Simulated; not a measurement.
Given:

Starting cell, CaTiO₃ (cubic perovskite):

```yaml
crystal:
  lattice:
    - [3.84142, 0.00000, 0.00000]
    - [0.00000, 3.84142, 0.00000]
    - [0.00000, 0.00000, 3.84142]
  atoms:
    - { symbol: Ca, position: [0.00000, 0.00000, 0.00000] }
    - { symbol: Ti, position: [0.50000, 0.50000, 0.50000] }
    - { symbol: O, position: [0.00000, 0.50000, 0.50000] }
    - { symbol: O, position: [0.50000, 0.50000, 0.00000] }
    - { symbol: O, position: [0.50000, 0.00000, 0.50000] }
```

In this cell atom 5 (O, nearest neighbour Ti at 1.921 Å; its periodic images, 3.8 Å or more away, move with it) is moved by s along Cartesian z, unit vector (0.000, 0.000, 1.000); all other atoms and the cell stay fixed.

Computed with PBEsol (plane waves to 420 eV, PAW, scalar-relativistic). k mesh 7×7×7 (Γ-centred), Fermi-Dirac smearing 0.05 eV. The energy includes the smearing's −TS. CaTiO3 is run without spin polarisation. CaTiO3 was relaxed with its symmetry unable to fall. The PAW data are the program's earlier set. This is a high-temperature form of CaTiO3. ΔE is measured from the undisplaced structure.

The scan covers s from -0.380 to 0.380 Å in 11 points.

Problem. Is this a single well or a double well?

Solution. A single well with its minimum at or next to zero displacement.

Problem. Is the energy the same for equal positive and negative displacements?

Solution. Even: the same for both signs. With its periodic images moving along, the atom's site symmetry in this cell is 4/mmm.

Problem. What is the energy change at s = 0.380 Å?

Solution. 219.1 meV/cell.

Problem. What force acts on the atom along the line at s = -0.380 Å?

Solution. 1.31 eV/Å.

(A displaced cell: forces are minus the slopes of the energy, force constants its curvatures, and phonons follow from these.)
